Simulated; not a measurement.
Input:

Input:
```yaml
crystal:
  lattice:
    - [4.1055662035, 0.0, 0.0]
    - [0.0, 4.1055662035, 0.0]
    - [0.0, 0.0, 4.1055662035]
  atoms:
    - { symbol: Lu, position: [0.5, 0.5, 0.5] }
    - { symbol: Ru, position: [0.5, 0.0, 0.0] }
    - { symbol: Ru, position: [0.0, 0.5, 0.0] }
    - { symbol: Ru, position: [0.0, 0.0, 0.5] }
    - { symbol: C, position: [0.0, 0.0, 0.0] }
kpoints:
  mp_grid: { grid: [10, 10, 10] }
  band_path:
    path:
      - [[0.0, 0.0, 0.0], [0.0, 0.5, 0.0], [0.5, 0.5, 0.0], [0.0, 0.0, 0.0], [0.5, 0.5, 0.5], [0.0, 0.5, 0.0]]  # Γ-X-M-Γ-R-X
      - [[0.5, 0.5, 0.5], [0.5, 0.5, 0.0]]  # R-M
    npoints: 18
hamiltonian:
  xc: r2scan
  pseudopotentials: { kind: paw }
scf:
  n_extra_bands: 10
  convergence: { dr2_threshold: 0.0000000001 }
  occupations: { method: gaussian, width: 0.05 }
checkpoint: { write: metal.run }
output:
  forces: true
  stress: true
  eigenvalues: true
  cutoff_correction: 700 eV
  dos:
    e_range: [-15.0, 12.0]
    de: 0.05
    nscf_kmesh: { grid: [15, 15, 15] }
    projected: { site_lists: { cell: [C, Lu, Ru] } }
```

Output (shortened):

```
Lu: projections on atomic orbitals take those of the free atom [Kr 4d10] 4f14 5s2 5p6 5d1 6s2, of charge +0.00 (hamiltonian.pseudopotentials.projection_atoms) …
Pseudopotential: Lu, paw, valence charge 25
Pseudopotential: Ru, paw, valence charge 16
Pseudopotential: C, paw, valence charge 4
Functional definition: r2SCAN
Crystal: 5 atoms, lattice volume = 69.202 Å³
Basis set: ecut = 500 eV, 1791 PW (Γ), exchange–correlation on 120×120×120 points (64 copies of the dense FFT grid, shifted against one another)
Bands: 49, of which v1, the nominal top of the filled ones, is band 39 counted from 1 (38 counted from 0)
Symmetry: 48 space group operations
Space group: Pm-3m (ITA 221), of the structure as read, at distance tolerance 4.1e-5 Å
k-points: 56 of 1000
SCF iter   1: F=—  HF=-32668.865232 eV  |F-HF|=—  |Δ(HF+E_count)|=         —  Δρ=1.23e-2  dr2=4.26e-2  dr2_τ=1.76e-1  ethr=1.77e-3  ⟨swp⟩=5.3  Hψ=12133  notcnv=0
preconditioner: auto → Kerker (q_TF=auto, 2.777 Å⁻¹)
SCF iter   2: F=—  HF=-32668.942258 eV  |F-HF|=—  |Δ(HF+E_count)|=   7.70e-2  Δρ=8.08e-3  dr2=2.80e-2  dr2_τ=4.62e-3  ethr=5.53e-5  ⟨swp⟩=3.2  Hψ=7866  notcnv=0  defer=225
SCF iter   3: F=—  HF=-32668.922437 eV  |F-HF|=—  |Δ(HF+E_count)|=   1.98e-2  Δρ=5.62e-3  dr2=1.00e-2  dr2_τ=4.84e-4  ethr=3.63e-5  ⟨swp⟩=3.0  Hψ=6509  notcnv=0  defer=221
SCF iter   4: F=—  HF=-32668.924189 eV  |F-HF|=—  |Δ(HF+E_count)|=   1.75e-3  Δρ=1.23e-3  dr2=1.01e-3  dr2_τ=3.53e-4  ethr=1.30e-5  ⟨swp⟩=2.0  Hψ=4523  notcnv=0  defer=221
SCF iter   5: F=—  HF=-32668.924119 eV  |F-HF|=—  |Δ(HF+E_count)|=   7.04e-5  Δρ=3.48e-4  dr2=8.10e-5  dr2_τ=2.33e-5  ethr=1.31e-6  ⟨swp⟩=2.1  Hψ=4671  notcnv=0  defer=221
SCF iter   6: F=—  HF=-32668.924130 eV  |F-HF|=—  |Δ(HF+E_count)|=   1.19e-5  Δρ=1.55e-4  dr2=2.10e-5  dr2_τ=1.05e-6  ethr=1.05e-7  ⟨swp⟩=2.1  Hψ=4340  notcnv=0  defer=221
SCF iter   7: F=—  HF=-32668.924134 eV  |F-HF|=—  |Δ(HF+E_count)|=   3.59e-6  Δρ=5.09e-5  dr2=2.67e-6  dr2_τ=9.52e-8  ethr=2.72e-8  ⟨swp⟩=2.0  Hψ=4514  notcnv=0  defer=221
SCF iter   8: F=—  HF=-32668.924136 eV  |F-HF|=—  |Δ(HF+E_count)|=   1.82e-6  Δρ=1.63e-5  dr2=2.28e-7  dr2_τ=1.18e-8  ethr=3.46e-9  ⟨swp⟩=3.0  Hψ=6209  notcnv=0  defer=221
SCF iter  12: F=-32668.924136 eV  HF=-32668.924136 eV  |F-HF|=6.18e-11  |Δ(HF+E_count)|=  4.73e-11  Δρ=2.60e-7  dr2=5.80e-11  dr2_τ=4.25e-12  ethr=1.00e-12  ⟨swp⟩=12.1  Hψ=16538  notcnv=0
SCF 1 converged in 12 iterations: F = -32668.924136 eV  dr2 = 5.80e-11
NSCF: frozen V_eff on 110 k-points
NSCF: frozen V_eff on 120 k-points
SCF converged after 12 iterations
Free energy (F): -32668.924136 eV
Harris-Foulkes:  -32668.924136 eV  (|F-HF|=6.18e-11)
Internal energy: -32668.922155 eV  (E = F + TS)
E sigma→0 (E₀):  -32668.923146 eV
Entropy (-TS):   -0.001981 eV (-0.396 meV/atom)
Estimated correction to a cutoff of 700 eV: -0.010394 eV
Fermi energy:    20.094007 eV
--- Per-component energies (eV) ---
  E_band       = -112.065399
  E_kinetic    = 2058.609206
  E_local      = -10096.600850  (includes V_loc(G=0)·N_el)
  E_nonlocal   = 1629.280855
  E_hartree    = 3857.817251
  E_xc         = -816.646579
  E_vxc        = -1161.195316  (∫ρ·V_xc dr)
  E_paw        = -17923.650498  (= ΣΔE_a)
  E_vpaw       = -333.754486  (= ΣTr[D̂ρ^β])
  E_aug_tail   = 0.000247  (compensation charges beyond the density's cutoff)
  E_vtau       = 75.960741  (kinetic-family band-sum trace: ∫τ·v_τ [+ j·A + Jᵃ·Aᵃ] dr)
  E_ewald      = -11377.451671
  E_core_change = -0.280117  (= ΣΔE_core)
  E_smearing   = -0.001981  (= −TS)
  E_closure    =  0.000000  (closes the sum)
  Σ components = -32668.924136   (vs F -32668.924136, Δ=0.00e0)
  [band-id]    e_kinetic+e_local+e_nonlocal+2·e_hartree+e_vxc+e_vpaw+e_augmentation_tail+e_vtau = -112.065100   (vs E_band -112.065399, Δ=2.99e-4)
--- Forces (eV/Å), atoms counted from 1 ---
  atom   1  Lu     0.00000000     0.00000000     0.00000000
  atom   2  Ru     0.00000000     0.00000000     0.00000000
  atom   3  Ru     0.00000000     0.00000000     0.00000000
  atom   4  Ru     0.00000000     0.00000000     0.00000000
  atom   5  C      0.00000000     0.00000000     0.00000000
  max |Σ_I F_I| component: 0.0 eV/Å
--- Stress (GPa, compression-positive) ---
       -0.000003       0.000000       0.000000
        0.000000      -0.000003       0.000000
        0.000000       0.000000      -0.000003
  P = ⅓ Tr σ =  0.0000 GPa ( 0.000 kbar)
--- Band table (eV; the first three rows and the last of 56) ---
  k-point 0: bands = ["-54.3441", "-54.2664", "-54.2664", "-36.2213", "-23.9575", "-23.9575", "-23.9575", "-23.3588", "-23.3588", "-23.3588", "-23.3547", "-23.3547", "-23.3547", "-6.3315", "-6.3315", "-6.3315", "5.9069", "13.9712", "15.6657", "15.6657", …
  k-point 1: bands = ["-54.3424", "-54.2681", "-54.2664", "-36.2213", "-23.9546", "-23.9546", "-23.9524", "-23.3608", "-23.3608", "-23.3605", "-23.3593", "-23.3556", "-23.3556", "-6.3396", "-6.3329", "-6.3329", "5.9847", "14.0840", "15.6742", "15.6742", …
  k-point 2: bands = ["-54.3376", "-54.2730", "-54.2664", "-36.2214", "-23.9468", "-23.9468", "-23.9385", "-23.3763", "-23.3683", "-23.3683", "-23.3606", "-23.3560", "-23.3560", "-6.3608", "-6.3365", "-6.3365", "6.2012", "14.3921", "15.6948", "15.6948", …
  k-point 55: bands = ["-54.2921", "-54.2921", "-54.2921", "-36.2192", "-24.2650", "-23.7074", "-23.7074", "-23.5533", "-23.5533", "-23.5533", "-23.2355", "-23.2355", "-23.2355", "-6.3668", "-6.3668", "-6.3668", "9.2823", "12.4280", "12.4280", "12.4280", …
```

Cost: very roughly 50 core-seconds on shared cores.

The first step of the workflow began from a Materials Project structure, measured or hypothetical; the Crystallography Open Database copy checked does not list it. Its standing as an ambient phase is unchecked. The cell was relaxed with r²SCAN under the symmetry of its start; whether a distortion lowers the energy is not shown. No spin polarisation was allowed. Scalar-relativistic: spin–orbit coupling is off unless named, which matters more the heavier the elements.

Potentials: the later of the program's two PAW sets.

The program is a plane-wave DFT code.
